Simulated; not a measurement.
Input:

Input:
```yaml
crystal:
  lattice:
    - [1.7364077636, 1.0025154897, 8.1940118576]
    - [-1.7364077636, 1.0025154897, 8.1940118576]
    - [0.0, -2.0050309795, 8.1940118576]
  atoms:
    - { symbol: Tl, position: [0.0, 0.0, 0.0] }
    - { symbol: Tl, position: [0.2211462132, 0.2211462132, 0.2211462132] }
    - { symbol: Tl, position: [0.7788537868, 0.7788537868, 0.7788537868] }
kpoints:
  mp_grid: { grid: [14, 14, 14] }
basis: { xc_grid: 2 }
hamiltonian:
  xc: pbesol
  pseudopotentials: { kind: paw }
scf:
  occupations: { method: gaussian, width: 0.1 }
relax:
  f_tol: 0.01
  max_steps: 60
  cell: { stress_tol: 0.008 }
output: { eigenvalues: true }
```

Output (shortened):

```
basis.fft_grid_basis auto: the FFT boxes are laid along the combinations [[1, 0, -1], [0, 1, -1], [0, 0, 1]] of the cell's own vectors, 3.473, 3.473 and 8.436 …
Pseudopotential: Tl, paw, valence charge 13
Functional definition: PBEsol
Crystal: 3 atoms, lattice volume = 85.584 Å³
Basis set: ecut = 420 eV, 1647 PW (Γ), FFT grids on a1−a3, a2−a3, a3, exchange–correlation on 48×48×120 points (8 copies of the dense FFT grid, shifted against one another)
Bands: 24, of which v1, the nominal top of the filled ones, is band 20 counted from 1 (19 counted from 0)
Symmetry: 12 space group operations
Space group: R-3m (ITA 166), of the structure as read, at distance tolerance 4.4e-5 Å
k-points: 288 of 2744
SCF 1 converged in 6 iterations: F = -33887.002188 eV  dr2 = 4.93e-8
relax step   1: F+E_penalty+E_count = -33887.00218780 eV  Δ(F+E_penalty+E_count) = +0.000e0 eV  max|allowed force component| = 2.102e-2 eV/Å  Δτ_max = 0.0000 Å  P = +0.033 GPa  Ω = 85.584 Å³  (6 SCF iters, dr2 threshold 1.00e-7 eV, accepted)
Crystal: 3 atoms, lattice volume = 85.650 Å³
Basis set: ecut = 420 eV, 1665 PW (Γ), FFT grids on a1−a3, a2−a3, a3, exchange–correlation on 48×48×120 points (8 copies of the dense FFT grid, shifted against one another)
SCF 2 converged in 4 iterations: F = -33887.003164 eV  dr2 = 5.88e-8
relax step   2: F+E_penalty+E_count = -33887.00316387 eV  Δ(F+E_penalty+E_count) = -9.761e-4 eV  max|allowed force component| = 1.720e-3 eV/Å  Δτ_max = 0.0050 Å  P = -0.027 GPa  Ω = 85.650 Å³  energy of the carried Pulay correction = -1.702e-5 eV  (4 SCF …
Crystal: 3 atoms, lattice volume = 85.316 Å³
Basis set: ecut = 420 eV, 1689 PW (Γ), FFT grids on a1−a3, a2−a3, a3, exchange–correlation on 48×48×120 points (8 copies of the dense FFT grid, shifted against one another)
SCF 3 converged in 5 iterations: F = -33887.003596 eV  dr2 = 1.16e-8
relax step   3: F+E_penalty+E_count = -33887.00359587 eV  Δ(F+E_penalty+E_count) = -4.320e-4 eV  max|allowed force component| = 2.564e-2 eV/Å  Δτ_max = 0.0053 Å  P = +0.067 GPa  Ω = 85.316 Å³  energy of the carried Pulay correction = +6.844e-5 eV  (5 SCF …
Crystal: 3 atoms, lattice volume = 85.585 Å³
Basis set: ecut = 420 eV, 1671 PW (Γ), FFT grids on a1−a3, a2−a3, a3, exchange–correlation on 48×48×120 points (8 copies of the dense FFT grid, shifted against one another)
SCF 4 converged in 5 iterations: F = -33887.004112 eV  dr2 = 6.40e-9
relax step   4: F+E_penalty+E_count = -33887.00411161 eV  Δ(F+E_penalty+E_count) = -5.157e-4 eV  max|allowed force component| = 9.206e-3 eV/Å  Δτ_max = 0.0086 Å  P = -0.048 GPa  Ω = 85.585 Å³  energy of the carried Pulay correction = -3.682e-7 eV  (5 SCF …
Crystal: 3 atoms, lattice volume = 85.444 Å³
SCF 5 converged in 5 iterations: F = -33887.004188 eV  dr2 = 6.50e-10
relax step   5: F+E_penalty+E_count = -33887.00418793 eV  Δ(F+E_penalty+E_count) = -7.632e-5 eV  max|allowed force component| = 3.990e-4 eV/Å  Δτ_max = 0.0023 Å  P = +0.017 GPa  Ω = 85.444 Å³  energy of the carried Pulay correction = +3.577e-5 eV  (5 SCF …
Crystal: 3 atoms, lattice volume = 85.488 Å³
SCF 6 converged in 4 iterations: F = -33887.004179 eV  dr2 = 3.92e-10
relax step   6: F+E_penalty+E_count = -33887.00417859 eV  Δ(F+E_penalty+E_count) = +9.344e-6 eV  max|allowed force component| = 2.100e-4 eV/Å  Δτ_max = 0.0002 Å  P = -0.002 GPa  Ω = 85.488 Å³  energy of the carried Pulay correction = +2.433e-5 eV  (4 SCF …
Crystal: 3 atoms, lattice volume = 85.488 Å³
SCF 7 converged in 6 iterations: F = -33887.004157 eV  dr2 = 6.80e-14
relax step   7: F+E_penalty+E_count = -33887.00415733 eV  Δ(F+E_penalty+E_count) = +2.126e-5 eV  max|allowed force component| = 2.105e-4 eV/Å  Δτ_max = 0.0000 Å  P = -0.003 GPa  Ω = 85.488 Å³  stress off target by 2.81e-3 GPa  SCF on the basis re-selected at …
SCF converged after 6 iterations
Stability not checked: this state was not tested for a lower state beside it, because too few of the mixer's solves of this state at the end of the SCF gave a …
Free energy (F): -33887.004157 eV
Harris-Foulkes:  -33887.004157 eV  (|F-HF|=7.28e-12)
Internal energy: -33886.996973 eV  (E = F + TS)
E sigma→0 (E₀):  -33887.000565 eV
Entropy (-TS):   -0.007184 eV (-2.395 meV/atom)
Fermi energy:    10.298219 eV
--- Per-component energies (eV) ---
  E_band       = 20.301808
  E_kinetic    = 1000.992622
  E_local      = -2620.559150  (includes V_loc(G=0)·N_el)
  E_nonlocal   = 957.395752
  E_hartree    = 965.158036
  E_xc         = -686.691526
  E_vxc        = -427.084349  (∫ρ·V_xc dr)
  E_paw        = -30052.328974  (= ΣΔE_a)
  E_vpaw       = -820.759238  (= ΣTr[D̂ρ^β])
  E_aug_tail   = 0.000102  (compensation charges beyond the density's cutoff)
  E_ewald      = -3451.078630
  E_core_change = 0.114795  (= ΣΔE_core)
  E_smearing   = -0.007184  (= −TS)
  E_closure    =  0.000000  (closes the sum)
  Σ components = -33887.004157   (vs F -33887.004157, Δ=0.00e0)
--- Forces (eV/Å), atoms counted from 1 ---
  atom   1  Tl     0.00000000     0.00000000     0.00000000
  atom   2  Tl     0.00000000     0.00000000     0.00021051
  atom   3  Tl     0.00000000     0.00000000    -0.00021051
  max |Σ_I F_I| component: 4.63e-18 eV/Å
--- Stress (GPa, compression-positive) ---
       -0.002814       0.000000       0.000000
        0.000000      -0.002814       0.000000
        0.000000       0.000000      -0.002370
  P = ⅓ Tr σ = -0.0027 GPa (-0.027 kbar)
--- Band table (eV; the first three rows and the last of 288) ---
  k-point 0: bands = ["-1.4287", "-1.4128", "-1.2790", "-1.2790", "-1.2580", "-1.2389", "-1.2389", "-1.2099", "-1.2099", "-1.0682", "-1.0682", "-0.8355", "-0.8355", "-0.8225", "-0.8225", "0.1872", "2.7000", "2.8082", "10.9148", "10.9805", "18.7632", …
  k-point 1: bands = ["-1.4161", "-1.3955", "-1.2850", "-1.2742", "-1.2607", "-1.2186", "-1.2172", "-1.2103", "-1.1921", "-1.0773", "-1.0734", "-0.8665", "-0.8358", "-0.8338", "-0.8214", "0.2859", "2.7194", "2.9832", "10.7944", "11.2637", "17.4395", …
  k-point 2: bands = ["-1.4038", "-1.3796", "-1.2911", "-1.2734", "-1.2185", "-1.2169", "-1.1894", "-1.1577", "-1.1452", "-1.0922", "-1.0721", "-0.9253", "-0.8786", "-0.8307", "-0.8177", "0.5877", "2.8971", "3.3817", "10.8072", "11.7019", "15.3773", …
  k-point 287: bands = ["-1.4928", "-1.3036", "-1.2853", "-1.2788", "-1.2788", "-1.2325", "-1.2325", "-1.2254", "-1.2254", "-1.0049", "-1.0049", "-0.9535", "-0.9535", "-0.7587", "-0.7587", "0.7676", "0.8630", "5.1262", "7.3742", "16.3186", "16.4786", …
--- Relaxed structure (6 steps of the walk, 6 accepted, 1 SCFs on fresh bases) ---
  F+E_penalty+E_count = -33887.00415733 eV   max|allowed force component| = 2.105e-4 eV/Å   (the final SCF, on the basis selected at the relaxed cell)
  cell:  # Å, volume = 85.4884 Å³
    - [1.7238400233662916, 0.9952595015134883, 8.304678260573626]
    - [-1.7238400233662916, 0.9952595015134883, 8.304678260573626]
    - [0.0, -1.990519003077651, 8.304678260567554]
  atoms:
    - { symbol: Tl, position: [0.0, 0.0, 0.0] }
    - { symbol: Tl, position: [0.22138090797896376, 0.22138090797896376, 0.22138090797896376] }
    - { symbol: Tl, position: [0.7786190920210364, 0.7786190920210364, 0.7786190920210365] }
```

Cost: roughly 3 core-minutes on shared cores.

The first step of the workflow began from a Materials Project structure, measured or hypothetical; the Crystallography Open Database copy checked does not list it. It is not the phase usual at ambient conditions (space group No. 194). The cell was relaxed with PBEsol under the symmetry of its start; whether a distortion lowers the energy is not shown. Spin–orbit coupling is left out wherever it is not named.

Potentials: the later of the program's two PAW sets.

The program is a plane-wave DFT code.
